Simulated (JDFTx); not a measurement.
surface: ScB2(0001), B outermost, slab composition ScB4
bulk: ScB2, P6/mmm, lattice of mp-2252 (not re-optimised)
slab: 5 atoms in 3 planes, 1x1, 3.4 Å between the outermost planes
in-plane cell: 3.145 × 3.145 Å, 8.57 Å²
cell height: 19.5 Å
sampling: 8×8×1 k mesh, Fermi smearing 0.01 Ha, no spin polarisation

Whether this polymorph is the ambient one wasn't checked. Neither spin polarisation nor a larger cell was tried.

Profiles through the double layer of this slab, charged, in CANDLE, water, 1 M KCl; PBE, GBRV ultrasoft potentials, plane waves to 20/100 Ha, JDFTx (a modified build). z is the height above the outermost atoms, φ the plane-averaged electrostatic potential energy of an electron (zero in the bulk liquid), ρ_b the bound charge of solvent and ions, s the cavity shape function (0 in the solid, 1 in the liquid).

```tsv
z (Å)	n (e/Å³)	s	φ (eV)	ρ_b (10⁻³ e/Å³)
0.87	0.1436	0.00	-2.128	-0.02
1.34	0.0396	0.00	-1.014	-1.31
1.80	0.0096	0.01	-0.194	-5.77
2.27	0.0023	0.12	-0.046	-0.78
2.73	0.0005	0.39	-0.028	0.33
3.19	0.0001	0.69	-0.022	0.08
3.66	0.0000	0.94	-0.018	0.01
4.12	0.0000	1.00	-0.016	0.00
4.59	0.0000	1.00	-0.013	-0.01
5.05	0.0000	1.00	-0.011	-0.01
5.52	0.0000	1.00	-0.010	-0.01
5.98	0.0000	1.00	-0.008	-0.01
6.44	0.0000	1.00	-0.007	0.00
6.91	0.0000	1.00	-0.006	0.00
7.37	0.0000	1.00	-0.005	0.00
7.84	0.0000	1.00	-0.005	0.00
```

Problem. Is the electrode positively or negatively charged, and roughly by how much?

Solution. Positively: σ = 5.6 μC/cm² per face. The liquid's bound charge is of the opposite sign overall, and far from the surface φ decays with the screening length (3.0 Å).
